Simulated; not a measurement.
Relaxed-ion elastic tensor of ReB₂ in space group P6_3/mmc (No. 194; Re on 2c, B on 4f) in GPa (Voigt order), plane-wave PAW PBE; density 12.55 g/cm³, 9.16 Å³ per atom.

|  | 1 | 2 | 3 | 4 | 5 | 6 |
|---|---|---|---|---|---|---|
| 1 | 638 | 156 | 123 | 0.0 | 0.0 | 0.0 |
| 2 | 156 | 638 | 123 | 0.0 | 0.0 | 0.0 |
| 3 | 123 | 123 | 1020 | 0.0 | 0.0 | 0.0 |
| 4 | 0.0 | 0.0 | 0.0 | 264 | 0.0 | 0.0 |
| 5 | 0.0 | 0.0 | 0.0 | 0.0 | 264 | 0.0 |
| 6 | 0.0 | 0.0 | 0.0 | 0.0 | 0.0 | 241 |

Question: Is the crystal mechanically stable?

Answer: Yes: the smallest eigenvalue of C is 241 GPa.

Question: Work out the Voigt, Reuss and Hill averages.

Answer: K_V = 344, K_R = 333, K_H = 338; G_V = 280, G_R = 270, G_H = 275 GPa.

Question: Give Young's modulus, Poisson's ratio, Pugh's ratio and the universal anisotropy index.

Answer: E = 9KG/(3K + G) = 649 GPa; ν = 0.18; K/G = 1.23 (brittle by the Pugh limit of 1.75); A_U = 5G_V/G_R + K_V/K_R − 6 = 0.22.

Question: Estimate the sound speeds and the Debye temperature.

Answer: v_l = √((K + 4G/3)/ρ) = 7490 m/s, v_t = √(G/ρ) = 4680 m/s, mean 5150 m/s; Θ = (h/k)(3n/4πV)^(1/3) v_m = 733 K.

Question: How much does each axis shrink under pressure?

Answer: Linear compressibilities β_i = Σ_j S_ij (j = 1 to 3): x 1.2, y 1.2, z 0.71 per TPa.

The workflow started from a Materials Project entry (that database holds measured and hypothetical structures alike); the Crystallography Open Database files this formula in space group No. 194, but the cells were not matched. Whether it is the stable phase at ambient conditions was not checked. Symmetry was held in the PBE relaxation; of distortions, only those at the zone centre were tested. No spin polarisation was allowed. As this level gives no gap, shear constants depend on the k-mesh and smearing (Fermi–Dirac, 0.1 eV here). Scalar-relativistic: spin–orbit coupling is off unless named, which matters more the heavier the elements.

Potentials: the later of the program's two PAW sets.
